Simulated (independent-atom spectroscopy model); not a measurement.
Calculated thin-foil intensities (RBEB ionisation, xraylib yields and rates) for an ideal detector. Only a fixed set of main lines is modelled (Kα, Kβ; from Sc Lℓ, Lη, Lα, Lβ1-4,6,15, Lγ1-3; from Gd Mα and Mβ, which are rough), and Siegbahn partners within 80 eV are merged at their weighted mean. Lines under 0.5 % are left out. Conditions: 200 keV beam, spectrum up to 40 keV.

Question: Every element of the compound shows at least one peak. Which elements are present, and in what ratio?

```tsv
energy (keV)	relative intensity
0.348	1.5
0.353	0.75
0.396	1.7
0.400	0.85
2.010	56.2
2.136	2.5
2.377	3.7
2.519	1.1
2.696	100.0
2.834	36.3
2.906	8.5
2.923	0.69
3.001	6.7
3.144	2.5
3.364	1.5
4.089	16.0
4.460	2.1
20.074	12.9
20.216	24.4
22.715	6.5
23.172	1.1
```

In this model the signal per atom, relative to the largest, is 0.962 for the peak at 4.089, 0.843 for the peak at 2.010, 1.00 for the peak at 2.696.

Answer: ScP₄Rh₆. Assignments: 0.348 Sc Lℓ, 0.353 Sc Lη, 0.396 Sc Lα1,2, 0.400 Sc Lβ1, 2.010 P Kα1,2, 2.136 P Kβ1,3, 2.377 Rh Lℓ, 2.519 Rh Lη, 2.696 Rh Lα1,2, 2.834 Rh Lβ1, 2.906 Rh Lβ3,4, 2.923 Rh Lβ6, 3.001 Rh Lβ2,15, 3.144 Rh Lγ1, 3.364 Rh Lγ2,3, 4.089 Sc Kα1,2, 4.460 Sc Kβ1,3, 20.074 Rh Kα2, 20.216 Rh Kα1, 22.715 Rh Kβ1,3, 23.172 Rh Kβ2. Intensity over signal per atom gives Sc 16.0/0.962 ≈ 17, P 56.2/0.843 ≈ 67, Rh 100.0/1.00 ≈ 100, in the ratio 1 : 4 : 6.
